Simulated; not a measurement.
**Screening candidate structures of Sn4Ge3Te**

Level of theory: DFT PBE, scalar-relativistic, plane waves, PAW. Each cell gets a short relaxation within its symmetry: 420 eV, a coarse mesh through Γ, smearing of 0.2 eV, at most 16 steps to 0.08 eV/Å and 0.8 GPa. No spin polarisation. Energies are free energies per atom, good to about 0.1 eV/atom between metallic cells, end volumes are rough, and groups of ends are read at 0.1 Å.

The candidates are structure types from databases with the species swapped, cells proposed by chemical analogy and random cells on Wyckoff sites, with guessed sizes.

```tsv
#	made from	sites	V start (Å³/atom)
1	random sites (P4/mmm)	Sn 4l; Ge 2g, 1b; Te 1c	31.2
2	BaMg4Si3 cell (P4/mmm)	Sn 4i; Ge 1b, 2h; Te 1a	31.0
3	random sites (P6/mmm)	Sn 3g, 1b; Ge 3f; Te 1a	27.2
4	random sites (I-43m)	Sn 8c; Ge 6b; Te 2a	30.2
5	proposed by analogy (Pm-3m)	Sn 3d, 1b; Ge 3c; Te 1a	24.4
6	random sites (Im-3m)	Sn 8c; Ge 6b; Te 2a	25.1
7	proposed by analogy (I-42m)	Sn 8i; Ge 2b, 4d; Te 2a	24.4
8	random sites (P-62m)	Sn 2c, 2e; Ge 3f; Te 1b	26.3
9	proposed by analogy (P4/mmm)	Sn 1c, 2g, 1d; Ge 2h, 1b; Te 1a	24.4
10	random sites (F-43m)	Sn 16e; Ge 4b, 4a, 4d; Te 4c	27.7
11	random sites (P6/mmm)	Sn 4h; Ge 2c, 1b; Te 1a	26.7
12	random sites (P6/mmm)	Sn 3f, 1a; Ge 3g; Te 1b	26.3
13	Mg4Te3Se cell (P-4m2)	Sn 2g, 2g; Ge 2f, 1a; Te 1d	32.6
14	random sites (P6/mmm)	Sn 3g, 1a; Ge 3f; Te 1b	30.4
15	BaSr3O4 cell (Pm-3m)	Sn 3c, 1a; Ge 3d; Te 1b	23.5
16	proposed by analogy (P-4m2)	Sn 2g, 2g; Ge 2f, 1d; Te 1a	24.4
17	proposed by analogy (P-43m)	Sn 4e; Ge 3c; Te 1a	24.4
18	VCu3S4 cell (P-43m)	Sn 4e; Ge 3d; Te 1a	27.0
19	random sites (Pm-3m)	Sn 3c, 1b; Ge 3d; Te 1a	30.9
20	CsCd4As3 cell (P4/mmm)	Sn 4i; Ge 2h, 1a; Te 1b	26.3
21	random sites (P6/mmm)	Sn 2d, 2e; Ge 2c, 1a; Te 1b	31.2
22	random sites (P6/mmm)	Sn 4h; Ge 2e, 1a; Te 1b	31.2
23	random sites (P4/mmm)	Sn 4n; Ge 2g, 1c; Te 1d	25.1
24	CaCd3O4 cell (Cmmm)	Sn 4i, 4h; Ge 4f, 2a; Te 2b	20.7
25	random sites (R-3m)	Sn 9e, 3b; Ge 9d; Te 3a	28.8
26	Zn3CdS4 cell (P-43m)	Sn 4e; Ge 3c; Te 1a	26.4
```

Question: Rank the ends, and say which starts fall together.

Answer: The lowest end has space group P-43m (No. 215) and 33.1 Å³/atom; candidates 17 and 26 both fall into it. The lowest start before relaxing, candidate 9, ends close behind. 9 other ends lie within 0.1 eV/atom of it, so the top isn't resolved yet.

```
 #  E start (eV/atom)  E end (eV/atom)  end group  V end (Å³/atom)       finished  same end as
26               0.28             0.00      P-43m             33.1            yes            -
17               0.64             0.00      P-43m             32.7            yes           26
24               0.37             0.01       Cmmm             25.9            yes            -
 7               0.68             0.02      I-42m             33.5            yes            -
13               0.24             0.02      P-4m2             33.8            yes            -
16               0.60             0.02      P-4m2             33.6            yes           13
 9               0.08             0.03     P4/mmm             26.6            yes            -
15               0.12             0.05      Pm-3m             26.8            yes            -
 5               0.09             0.05      Pm-3m             26.9            yes           15
19               0.14             0.05      Pm-3m             26.6            yes            -
 2               0.13             0.06     P4/mmm             27.2            yes            -
11               1.11             0.09     P6/mmm             26.9            yes            -
18               1.10             0.10      P-43m             28.4            yes            -
20               0.45             0.10     P4/mmm             27.0            yes            -
14               2.77             0.11     P6/mmm             24.8  stopped early            -
 3               0.28             0.12     P6/mmm             26.3            yes            -
12               0.21             0.12     P6/mmm             26.4            yes            3
 4               0.41             0.14      Im-3m             25.0            yes            -
 6               0.14             0.14      Im-3m             25.1            yes            4
25               0.22             0.17       R-3m             25.4            yes            -
 8               4.94             0.26      P-62m             54.5            yes            -
22               3.12             0.39     P6/mmm             33.4            yes            -
 1               2.66             0.53     P4/mmm             56.8            yes            -
21               1.27             0.55     P6/mmm             34.3            yes            -
23              10.82             1.10     P4/mmm             36.1  stopped early            -
10               3.41             1.26      F-43m             52.8            yes            -
```

Energies count from the lowest end; groups are read at 0.1 Å. Cells stopped early, at the step cap or the time limit, are upper bounds. Ends are matched loosely, so a merged end can be a slightly distorted copy, and ends listed apart can be strained forms of one structure.

These runs have no spin–orbit coupling, which can matter for Te. The runs shown took about 22 CPU minutes on Intel(R) Xeon(R) 6975P-C (Granite Rapids), a shared host. Some candidate types were left out of the draw beforehand, so a known form may be missing.
